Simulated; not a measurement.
Data:

ScNiN₂:
```yaml
crystal:
  lattice:
    - [1.64162, 0.94779, 11.03987]
    - [-1.64162, 0.94779, 11.03987]
    - [0.00000, -1.89558, 11.03987]
  atoms:
    - { symbol: Sc, position: [0.75000, 0.75000, 0.75000] }
    - { symbol: Ni, position: [0.00000, 0.00000, 0.00000] }
    - { symbol: N, position: [0.55172, 0.55172, 0.55172] }
    - { symbol: N, position: [0.94828, 0.94828, 0.94828] }
    - { symbol: Sc, position: [0.25000, 0.25000, 0.25000] }
    - { symbol: Ni, position: [0.50000, 0.50000, 0.50000] }
    - { symbol: N, position: [0.05172, 0.05172, 0.05172] }
    - { symbol: N, position: [0.44828, 0.44828, 0.44828] }
```
The run is spin-polarised; directions of the spins, atom by atom: 0 ↑ ↓ ↑ 0 ↓ ↑ ↓.

This is the PBEsol-relaxed structure.

Question: All from plane-wave PAW PBEsol, unless another level is named. Predict the electronic character.

Answer: metallic (no gap).

Question: What about the formation energy from the elements (no fitted shifts)?

Answer: -0.30 eV/atom.

Question: Give the density of states at the Fermi level.

Answer: 0.42 states/eV per atom (mean over ±0.08 eV).

Space group R-3m. The start of the workflow was typed in or built on a structure type; neither database checked (COD, Materials Project) lists it. Its standing as an ambient phase is unchecked. Symmetry was held in the PBEsol relaxation, as lowered by the spin order; whether a distortion lowers the energy is not shown. Magnetic state: antiferromagnetic, chosen from 4 collinear starts compared on coarse meshes (ties went to the first, and starts can fall back to one state), not a proven ground state. No Hubbard U is applied. The references are the lowest solids computed at this level, not always the standard phases (solids in place of the gases).

Potentials: the later of the program's two PAW sets.
